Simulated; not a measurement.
Monolayer Pt (flat square-type, P4/mmm in the vacuum cell, 1 atoms) under equal strain ε along x and y, atoms relaxed, plane-wave PAW r²SCAN+D4. Strained cells keep size and symmetry, so buckling is not allowed; words on stability below refer to the unstrained layer.

```tsv
ε (%)	tension xx (N/m)
-4	?
-2	-4.23
0	0.00
2	3.41
4	5.94
```

### Question
Fit the shown tensions and predict the withheld one.

### Answer
A parabola gives σ = 0.01 + 190.9ε + (-1063)ε² N/m, whose slope estimates C11 + C12. At ε = -0.04 that is -9.33 N/m. The run itself gave -10.68 N/m.

The layer was typed in or built on a layer type; whether it exists free-standing was not checked. It is flat by the symmetry kept. The r²SCAN+D4 relaxation kept the symmetry of its start; its stability against distortions is not shown here. Spin order of the final state: ferromagnetic, the only order run, not a proven ground state. The cell computed holds one magnetic atom, so no antiferromagnetic order was within reach. Other orbital occupations within this spin state were not tried. The pairwise dispersion correction was not fitted to metals. Spin–orbit coupling is left out wherever it is not named.

Potentials: the later of the program's two PAW sets.
